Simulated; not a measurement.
YTaN3 (cubic perovskite), relaxed with PBEsol (plane waves, PAW): a = b = c = 4.015 Å, α = β = γ = 90.00°.

| Quantity | Value |
|---|---|
| ΔH_f (eV/atom) | -0.95 |
| B₀ by P(V) fit (GPa) | 217 |
| K_Hill (GPa) | 220 |
| G_Hill (GPa) | 94.0 |
| Θ_D (K) | 486 |

Problem. The same phase is relaxed and computed with r²SCAN in the same code. What are the cell and these values now?

Solution. a = b = c = 4.030 Å, α = β = γ = 90.00°.

- ΔH_f (eV/atom) = -1.05
- B₀ by P(V) fit (GPa) = 220
- K_Hill (GPa) = 223
- G_Hill (GPa) = 101
- Θ_D (K) = 504

Typed or built starts, not in the databases checked: YTaN3, cubic perovskite. Unstable at this level: YTaN3, cubic perovskite with PBEsol. All cells were relaxed under the symmetry of their starts (and spin orders); stability against distortions was not tested throughout. Rows with no word on spin ran without spin polarisation. Spin–orbit coupling is left out wherever it is not named.

Potentials: the later of the program's two PAW sets.

The program is a plane-wave DFT code.

Formation energies count from the lowest solids of the elements computed at the same level, not from gases.
